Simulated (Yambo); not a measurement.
Absorption of Cs2Se (space group R-3m, No. 166, within 0.06 Å of Fm-3m) with and without the electron-hole interaction (Yambo, PBE bands; 4×4×4 mesh, 3 valence and 15 conduction bands, static screening with 73 bands and a 4 Ry block, scissor 1.27 eV, Tamm-Dancoff; field along x). Axes are Cartesian, with cell vectors (Å) (2.93, 1.69, 4.78), (-2.93, 1.69, 4.78), (0.00, -3.38, 4.78).

```tsv
E (eV)	Im ε, BSE	Im ε, independent quasiparticles
2.25	0.15	0.07
2.35	0.17	0.07
2.45	0.20	0.08
2.55	0.23	0.09
2.65	0.28	0.09
2.75	0.34	0.10
2.85	0.44	0.11
2.95	0.61	0.13
3.05	0.93	0.14
3.15	1.57	0.16
3.25	2.31	0.19
3.35	2.01	0.22
3.45	1.65	0.27
3.55	1.87	0.36
3.65	2.67	0.51
3.75	3.76	0.80
3.85	5.13	0.99
3.95	5.69	0.86
4.05	4.55	0.79
4.15	3.71	0.89
4.25	3.16	1.21
4.35	2.67	1.87
4.45	2.69	2.86
4.55	3.51	4.05
4.65	3.99	5.25
4.75	3.27	5.51
4.85	3.19	4.72
4.95	3.51	3.09
5.05	3.49	2.24
5.15	3.46	2.11
5.25	3.81	2.24
5.35	4.00	2.48
5.45	3.78	3.18
5.55	3.56	3.82
5.65	3.34	4.02
5.75	3.26	4.79
5.85	3.63	5.82
5.95	4.41	5.32
6.05	4.33	4.30
6.15	3.37	3.88
6.25	2.93	3.96
6.35	3.04	3.59
6.45	3.37	3.47
6.55	3.80	3.77
6.65	3.94	3.39
6.75	3.97	3.00
6.85	3.38	3.00
6.95	2.47	3.08
7.05	1.83	3.18
7.15	1.49	3.44
7.25	1.34	3.89
7.35	1.44	4.40
7.45	1.76	4.55
7.55	1.92	3.59
7.65	1.86	2.81
7.75	1.90	2.46
7.85	1.86	2.32
7.95	1.60	2.46
8.05	1.35	2.70
8.15	1.39	2.61
8.25	1.49	2.63
8.35	1.28	2.73
8.45	1.07	2.76
8.55	0.93	2.49
8.65	0.71	2.21
8.75	0.63	1.86
8.85	0.68	1.55
8.95	0.80	1.43
9.05	0.79	1.39
9.15	0.71	1.03
```

The scissor comes from a G0W0 run whose convergence isn't established. Broadening 0.15 eV. The band window holds all transitions up to 10.9 eV. Fine structure above the onset can come from the mesh.

Spin-orbit splittings are left out.

Bands and orbitals come from the standard potentials; the scissor and the G0W0 gaps come from a run at the same geometry on the stringent ones, which hold whole semicore shells in the valence.

Geometry relaxed with PBEsol; primitive cell a = b = c = 5.8526 Å, α = β = γ = 60.09°.

The structure is a Materials Project entry; no match was found in the copy of COD used, and its stability was not checked.
